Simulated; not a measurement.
HfSi₂ in space group Cmcm (No. 63; Si on 4c, Si on 4c, Hf on 4c), the unnamed program at the r²SCAN level (PAW), all energies at zero smearing, with the estimated change up to a 700 eV cutoff added, with one set of potentials and settings (totals compare only within such a set). Cell of 6 atoms (4 Si, 2 Hf): -34025.770 eV.

| element | reference phase | E (eV/atom) |
|---|---|---|
| Si | Fd-3m, 2 atoms in the cell | -639.0667 |
| Hf | P6_3/mmc, 2 atoms in the cell | -15733.0631 |

Formation energy per atom, worked out: (-34025.770 − 4×(-639.0667) − 2×(-15733.0631))/6 = -0.563 eV/atom (-54 kJ per mol of atoms), at 0 K, without zero-point energy or fitted corrections.

Symmetry was held in the r²SCAN relaxation. No spin polarisation was allowed. The references are the lowest solids computed at this level, not always the standard phases. Scalar-relativistic: spin–orbit coupling is off unless named, which matters more the heavier the elements.

Potentials: the later of the program's two PAW sets.
